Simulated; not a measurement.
SiS2:
```
SiS2
1.0
   -2.70675     4.77539     2.76340
    2.70675    -4.77539     2.76340
    2.70675     4.77539    -2.76340
S Si
4 2
Cartesian
  1.17361   1.14038   0.00000
  1.53314   3.63501   2.76340
  1.53314   5.91577   0.00000
  1.17361  -1.14038   2.76340
  0.00000   0.00000   4.14511
  0.00000   0.00000   1.38170
```

This is the PBE+D3(BJ)-relaxed structure.

Q: All from PBE+D3(BJ) (plane waves, PAW), unless another level is named. Estimate the Bader charges.

A: S -1.28, Si +2.56 e.

Space group Ibam. The PBE+D3(BJ) relaxation kept the symmetry of its start.

Potentials: the later of the program's two PAW sets.
